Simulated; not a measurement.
The relaxed structure here is a generated cell of TiB2: the first start was made by placing the elements on the sites of a structure type, and the end was not matched to a known phase here, so it may be hypothetical. Known forms of TiB2 include space group No. 191.

A relaxed structure of TiB2. Space group P-62m (No. 189). All values below come from r2SCAN (plane waves to 500 eV, PAW, scalar-relativistic).

Space group P-62m (No. 189); a = b = 6.2035 Å, c = 3.0001 Å, α = β = 90.00°, γ = 120.00°

```csv
atom,site,symmetry,x,y,z
B,3f,m2m,0.0000,0.2725,0.0000
B,3g,m2m,0.6299,0.6299,0.5000
Ti,1b,-62m,0.0000,0.0000,0.5000
Ti,2c,-6..,0.3333,0.6667,0.0000
```

```json
{
 "volume_per_atom": "11.11 Å³",
 "band_gap": "zero (metallic)",
 "Density of states at the Fermi level": "about 0.39 states/eV/atom (0.05 eV Fermi–Dirac broadening, 9×9×15 k-mesh)",
 "shortest_distances": "B–B 1.62 Å; B–Ti 2.26 Å; Ti–Ti 3.00 Å",
 "k-mesh": "9×9×15"
}
```

Band energies at high-symmetry points (eV from the Fermi level; labels of this space group; no spin-orbit coupling), from −5 eV up to 2.4 eV:

```
point                                                                                         energies
-----  -----------------------------------------------------------------------------------------------
Γ                -4.39 -4.32 -4.32 -3.06 -3.06 -3.03 -3.03 -2.45 -1.25 -0.27 -0.06 0.71 0.71 1.87 1.87
M      -4.85 -4.62 -3.04 -2.91 -2.89 -2.76 -2.75 -2.13 -1.29 -0.86 -0.82 1.54 2.08 2.15 2.19 2.22 2.30
K                  -2.96 -2.96 -2.80 -2.42 -2.41 -2.41 -1.33 -0.95 -0.95 1.94 2.16 2.16 2.23 2.23 2.34
A                     -2.61 -2.61 -2.57 -2.57 -2.08 -0.77 -0.76 -0.48 -0.48 -0.46 -0.46 0.06 1.54 1.54
L                           -3.10 -2.64 -2.50 -2.34 -2.27 -1.25 -1.22 -0.63 -0.51 -0.31 0.20 0.22 2.06
H                            -2.80 -2.80 -2.70 -2.24 -2.24 -1.76 -1.26 -0.30 -0.30 0.02 0.02 0.03 2.25
```

No spin polarisation in the result.

The run could not lose the symmetry of its start: the end is stationary, and may be a saddle point rather than a minimum.
